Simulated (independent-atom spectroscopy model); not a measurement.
Model calculation of the specular X-ray reflectivity by Parratt recursion with Névot-Croce roughness and Henke factors; no beam divergence or background; θ is the grazing angle of incidence, not 2θ. Photon energy 17479.3 eV (λ = 0.7093 Å).

Question: A film of MgF₂ lies on MgO (density 3.58 g/cm³, roughness 0.31 nm). What thickness, density and surface roughness give this curve?

```
θ (°)  log₁₀ R
 0.08     0.00
 0.11    -0.01
 0.14    -1.32
 0.17    -1.43
  0.2    -2.13
 0.23    -2.88
 0.26    -2.53
 0.29    -2.62
 0.32    -3.14
 0.35    -3.70
 0.38    -3.34
 0.41    -3.32
 0.44    -3.69
 0.47    -4.34
  0.5    -4.01
 0.53    -3.86
 0.56    -4.11
 0.59    -4.76
 0.62    -4.66
 0.65    -4.36
 0.68    -4.47
 0.71    -5.02
 0.74    -5.32
 0.77    -4.85
  0.8    -4.83
 0.83    -5.23
 0.86    -5.94
 0.89    -5.39
 0.92    -5.20
 0.95    -5.45
 0.98    -6.25
 1.01    -6.00
 1.04    -5.62
 1.07    -5.71
  1.1    -6.33
 1.13    -6.77
 1.16    -6.08
 1.19    -6.02
 1.22    -6.43
 1.25    -7.65
```

Answer: The curve was made with thickness 15.5 nm, density 2.73 g/cm³ and roughness 0.43 nm. In a fit the fringe spacing fixes the thickness, the fringe contrast the density (the film is lighter than the substrate, whose critical angle can dominate), and the decay at high angle the roughness. Three successive clear minima on this grid, from 0.86° to 1.13°, give λ/(2Δsin θ) ≈ 15 nm without a refraction correction.
